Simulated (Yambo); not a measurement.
Na2Se (anti-fluorite, space group Fm-3m, No. 225) under isotropic strain of -1.5 % on all lattice vectors; a = b = c = 4.717 Å, α = β = γ = 60.00°. With the G0W0 scissor the direct gap on the mesh is 4.17 eV.

### Question
Does this run resolve the lowest exciton, and if so, what are its energy and binding? (Yambo, PBEsol bands; 8×8×8 mesh, 3 valence and 1 conduction bands, static screening with 45 bands and a 4 Ry block, scissor 2.05 eV, Tamm-Dancoff.)

### Answer
No. The lowest state covers only about 1 of the 512 k points, so the mesh doesn't resolve it: its energy and its distance from the direct gap are mesh artefacts. An extended exciton needs a far denser mesh. The scissor comes from a G0W0 run whose convergence isn't established. Spin-orbit splittings are left out.

The standard potential for Se keeps a d shell in the valence without the s and p states of that shell. In tests on such compounds this moved G0W0 gaps by up to about 0.9 eV, so absolute quasiparticle energies here are unreliable; differences between settings are what counts.

Geometry strained from the cell relaxed with PBEsol, atoms relaxed again.
